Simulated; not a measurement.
Problem. HfB₂ in space group P6/mmm (No. 191; Hf on 1a, B on 2d) is relaxed with DFT-PBEsol with PAW potentials. What lattice parameters of the conventional cell result?

Solution. a = 3.127 Å, c = 3.447 Å.

Problem. Is it a metal or does it have a gap at this level?

Solution. No gap at this level.

The cell was relaxed with PBEsol under the symmetry of its start; of distortions, only those at the zone centre were tested. No spin polarisation was allowed. Spin–orbit coupling is left out wherever it is not named.

Potentials: the later of the program's two PAW sets.
